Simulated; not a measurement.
## What settings do to one calculation: O started on a N site next to an Al vacancy in wurtzite AlN, 95 atoms, charge 0

unnamed code (PAW, plane waves), atoms fixed. The base input:

```yaml
crystal:
  lattice:
    - [9.341448, 0.000000, 0.000000]
    - [0.000000, 10.786575, 0.000000]
    - [0.000000, 0.000000, 9.967057]
  atoms:
    - { symbol: Al, position: [0.170735, 0.086118, 0.246250] }
    - { symbol: Al, position: [0.164106, 0.087849, 0.749799] }
    - { symbol: Al, position: [0.996999, 0.333923, 0.240991] }
    - { symbol: Al, position: [0.993212, 0.329219, 0.751789] }
    - { symbol: Al, position: [0.508083, 0.082975, 0.250181] }
    - { symbol: Al, position: [0.500015, 0.078287, 0.744494] }
    - { symbol: Al, position: [0.329521, 0.337000, 0.250607] }
    - { symbol: Al, position: [0.330026, 0.331148, 0.746245] }
    - { symbol: Al, position: [0.169080, 0.579527, 0.245855] }
    - { symbol: Al, position: [0.162585, 0.584842, 0.747193] }
    - { symbol: Al, position: [0.004887, 0.827491, 0.251279] }
    - { symbol: Al, position: [0.004434, 0.836134, 0.751798] }
    - { symbol: Al, position: [0.828928, 0.079469, 0.246170] }
    - { symbol: Al, position: [0.832299, 0.082218, 0.750349] }
    - { symbol: Al, position: [0.673823, 0.330944, 0.252608] }
    - { symbol: Al, position: [0.672214, 0.337448, 0.749905] }
    - { symbol: Al, position: [0.496017, 0.581036, 0.249106] }
    - { symbol: Al, position: [0.495844, 0.588291, 0.746591] }
    - { symbol: Al, position: [0.337811, 0.841646, 0.242106] }
    - { symbol: Al, position: [0.330258, 0.831774, 0.748494] }
    - { symbol: Al, position: [0.835511, 0.578100, 0.243767] }
    - { symbol: Al, position: [0.830823, 0.581544, 0.749840] }
    - { symbol: Al, position: [0.662742, 0.833880, 0.242076] }
    - { symbol: Al, position: [0.666512, 0.838909, 0.755079] }
    - { symbol: Al, position: [0.002485, 0.163137, 0.495502] }
    - { symbol: Al, position: [0.003253, 0.164752, 0.003828] }
    - { symbol: Al, position: [0.324666, 0.161188, 0.494300] }
    - { symbol: Al, position: [0.329819, 0.161131, 0.002585] }
    - { symbol: Al, position: [0.159453, 0.420799, 0.504188] }
    - { symbol: Al, position: [0.162816, 0.417923, 0.996318] }
    - { symbol: Al, position: [0.995549, 0.669287, 0.497626] }
    - { symbol: Al, position: [0.009700, 0.669649, 0.005038] }
    - { symbol: Al, position: [0.672031, 0.178965, 0.501257] }
    - { symbol: Al, position: [0.671495, 0.163208, 0.999111] }
    - { symbol: Al, position: [0.498346, 0.416678, 0.999203] }
    - { symbol: Al, position: [0.335106, 0.668800, 0.500405] }
    - { symbol: Al, position: [0.332219, 0.665536, 0.002717] }
    - { symbol: Al, position: [0.164090, 0.909485, 0.498496] }
    - { symbol: Al, position: [0.170444, 0.922835, 0.999589] }
    - { symbol: Al, position: [0.825988, 0.421758, 0.501040] }
    - { symbol: Al, position: [0.827759, 0.413937, 0.000295] }
    - { symbol: Al, position: [0.666051, 0.667750, 0.493109] }
    - { symbol: Al, position: [0.661437, 0.668983, 0.998578] }
    - { symbol: Al, position: [0.503688, 0.921191, 0.501226] }
    - { symbol: Al, position: [0.502933, 0.911340, 0.992702] }
    - { symbol: Al, position: [0.832024, 0.907325, 0.502776] }
    - { symbol: Al, position: [0.838060, 0.912904, 0.003261] }
    - { symbol: N, position: [0.997498, 0.161602, 0.184963] }
    - { symbol: N, position: [0.002463, 0.160759, 0.684545] }
    - { symbol: N, position: [0.335067, 0.166322, 0.188830] }
    - { symbol: N, position: [0.341925, 0.169117, 0.691375] }
    - { symbol: N, position: [0.169562, 0.414427, 0.188019] }
    - { symbol: N, position: [0.168834, 0.422297, 0.685613] }
    - { symbol: N, position: [0.998767, 0.663122, 0.196601] }
    - { symbol: N, position: [0.993448, 0.665544, 0.690487] }
    - { symbol: N, position: [0.673706, 0.167169, 0.194069] }
    - { symbol: N, position: [0.659965, 0.162576, 0.689478] }
    - { symbol: N, position: [0.494002, 0.419171, 0.189869] }
    - { symbol: N, position: [0.503681, 0.413180, 0.689216] }
    - { symbol: N, position: [0.323914, 0.666296, 0.188146] }
    - { symbol: N, position: [0.336153, 0.665994, 0.693507] }
    - { symbol: N, position: [0.169943, 0.915941, 0.191427] }
    - { symbol: N, position: [0.165703, 0.922478, 0.684761] }
    - { symbol: N, position: [0.835897, 0.423261, 0.189197] }
    - { symbol: N, position: [0.837154, 0.416275, 0.684273] }
    - { symbol: N, position: [0.668113, 0.666419, 0.197092] }
    - { symbol: N, position: [0.663544, 0.667695, 0.686283] }
    - { symbol: N, position: [0.505604, 0.910626, 0.188254] }
    - { symbol: N, position: [0.504834, 0.915221, 0.692748] }
    - { symbol: N, position: [0.826930, 0.922452, 0.190925] }
    - { symbol: N, position: [0.826246, 0.920718, 0.685999] }
    - { symbol: N, position: [0.169980, 0.084843, 0.439386] }
    - { symbol: N, position: [0.162335, 0.086305, 0.941316] }
    - { symbol: N, position: [0.995143, 0.331439, 0.441264] }
    - { symbol: N, position: [0.003237, 0.333266, 0.935492] }
    - { symbol: N, position: [0.496532, 0.082346, 0.438714] }
    - { symbol: N, position: [0.502385, 0.082962, 0.943361] }
    - { symbol: N, position: [0.333509, 0.335393, 0.440592] }
    - { symbol: N, position: [0.339261, 0.334905, 0.938158] }
    - { symbol: N, position: [0.161194, 0.585588, 0.434896] }
    - { symbol: N, position: [0.166672, 0.579366, 0.933438] }
    - { symbol: N, position: [0.001737, 0.833290, 0.446965] }
    - { symbol: N, position: [0.004694, 0.832383, 0.932109] }
    - { symbol: N, position: [0.832574, 0.085080, 0.437098] }
    - { symbol: N, position: [0.837845, 0.082417, 0.938299] }
    - { symbol: N, position: [0.665868, 0.336296, 0.445733] }
    - { symbol: N, position: [0.661371, 0.330887, 0.937640] }
    - { symbol: N, position: [0.508734, 0.583043, 0.939245] }
    - { symbol: N, position: [0.337330, 0.833230, 0.438196] }
    - { symbol: N, position: [0.338224, 0.832528, 0.941357] }
    - { symbol: N, position: [0.828846, 0.582068, 0.440198] }
    - { symbol: N, position: [0.836975, 0.585270, 0.942948] }
    - { symbol: N, position: [0.664916, 0.835889, 0.443428] }
    - { symbol: N, position: [0.661096, 0.835103, 0.936446] }
    - { symbol: O, position: [0.503612, 0.581496, 0.439985] }
  symmetry: { detect: false }
kpoints:
  mp_grid: { grid: [1, 1, 1], shift: [0.25, 0.25, 0.25] }
hamiltonian:
  xc: pbesol
scf:
  occupations: { method: fermi_dirac, width: 0.01 }
output:
  forces: true
  eigenvalues: true
  stress: true
  populations: true
  eigenstates: { kpoints: [[0.25, 0.25, 0.25]], e_range: [-6.0, 6.0], localisation: true }
```

Command:

```sh
dft run in.yaml --threads 2 --pin off --max-ram 20900MiB --runs-dir r --events-out ev --progress --plain --backend cuda --devices 0, --max-vram 18GiB
```

It converged in 11 iterations and 8.8 s of wall time on one NVIDIA H100 with 2 processor threads, on a host shared with other runs; peak host memory 1.4 GiB; largest force component 2.99 eV/Å, pressure 0.64 GPa. The cutoff was the default, 420 eV. The base isn't a converged reference: it has few k points, and its atoms are unrelaxed. Each run below changes the keys shown and caps the iterations.

```tsv
run	changed	ending	iterations	free energy less the base (meV per atom)	rms change of forces (eV/Å)	change of pressure (GPa)	wall time (s, shared host)
1	mixing algorithm anderson, max_iter 60	converged	13	0.0	0.000	0.00	7.7 GPU
2	max_iter 90, k points the Γ point alone, total_charge 6	converged	13	other zero	0.466	6.10	6.4 GPU
3	xc lda, max_iter 80	converged	12	other zero	0.064	-4.83	5.7 GPU
4	ecutwfc 300 eV, max_iter 60, total_charge 2	converged	14	other zero	0.352	2.18	6.1 GPU
5	mixing algorithm msr1, max_iter 70, total_charge 1	converged	14	other zero	0.261	0.99	9.6 GPU
6	ecutrho_ratio 8, n_extra_bands 1, dr2_threshold 1e-12, max_iter 70	converged	19	0.0	0.000	0.00	5.9 GPU
```

«Other zero»: another functional, charge or dispersion term moves the zero of energy, so the difference says nothing of accuracy.

Task: Which changes leave the result alone, and which of the same physical model moves the forces most?

Result: The forces move by under 0.002 eV/Å in runs 1, 6. Among the runs with the same functional, charge and dispersion term, none moves them by over 0.01 eV/Å.
